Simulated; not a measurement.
**How far is this CdSe4 from the hull?**

These are results of an electronic-structure code, DFT PBE, scalar-relativistic, plane waves, PAW, not measurements. All cells share a 420 eV cutoff and Γ-centred k meshes spaced at most about 0.3 Å⁻¹ (about 0.25 or finer for metals, 2π included). No spin polarisation.

Formation energies are uncorrected and refer to the elements' standard structures at the same level.

Temperature and zero-point effects are left out. The reference form of Se is held partly by dispersion forces, which this level lacks.

The competitors are the elements and 2 reference phases of this chemical system (from databases or known types: CdSe, CdSe2), relaxed at the same level; other known phases may be missing.

The candidate was reached from: MnAu4 type (I4/m).

```
Cd Se
1.0
    -4.15702    4.15702    2.18849
     4.15702   -4.15702    2.18849
     4.15702    4.15702   -2.18849
Cd Se
1 4
Direct
  0.00000 0.00000 0.00000
  0.28051 0.81774 0.09825
  0.18226 0.28051 0.46277
  0.81774 0.71949 0.53723
  0.71949 0.18226 0.90175
```

The lowest competing mixture at this composition:

```
phase      space group             source  share of atoms  ΔE_f (eV/atom)
   Se                -            element          0.6000           0.000
 CdSe  F-43m (No. 216)  Materials Project          0.4000          -0.633
```

Problem. What are the hull's energy here, the candidate's formation energy and its margin?

Solution. The hull lies at -0.253 eV/atom, the weighted sum of the last column. The candidate has -0.006 eV/atom, which is 0.25 eV/atom above it. The candidate matches no cell in the subsets of the Crystallography Open Database and the Materials Project at hand. A phase this far over the hull is unlikely to be made. It holds Se–Se chains (shortest 2.51 Å).
